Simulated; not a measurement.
LiF in space group P6_3/mmc (No. 194; Li on 2d, F on 2c) at seven volumes, DFT-PBE with PAW potentials, shape and atoms relaxed at each. One row is withheld.

```
V (Å³/atom)  P (GPa)  gap on the k-mesh (eV)
-----------  -------  ----------------------
8.942           6.38                    8.04
9.236              ?                       ?
9.531           1.81                    7.70
9.826           0.00                    7.54
10.121         -1.55                    7.40
10.416         -2.89                    7.25
10.710         -4.03                    7.12
```

Fit the shown pressures and predict the withheld one.

P = (3/2)B₀(x^(7/2) − x^(5/2))[1 + (3/4)(B′ − 4)(x − 1)] with x = (V₀/V)^(2/3). Least squares on the six rows gives V₀ = 9.826 Å³/atom, B₀ = 55.8 GPa, B′ = 4.09. At V = 9.236, x = 1.0421 and P = 3.92 GPa. The run itself gave 3.91 GPa.

Do the same for the gap.

A parabola in y = ln(V/V₀) gives E_g = 7.54 + (-5.1)y + (2)y² eV; at y = -0.0619 that is 7.87 eV. The run gave 7.87 eV.

The start of the workflow was typed in or built on a structure type; neither database checked (COD, Materials Project) lists it. It is not the phase usual at ambient conditions (space group No. 225). The PBE relaxation kept the symmetry of its start; whether a distortion lowers the energy is not shown.

Potentials: the earlier of the program's two PAW sets.
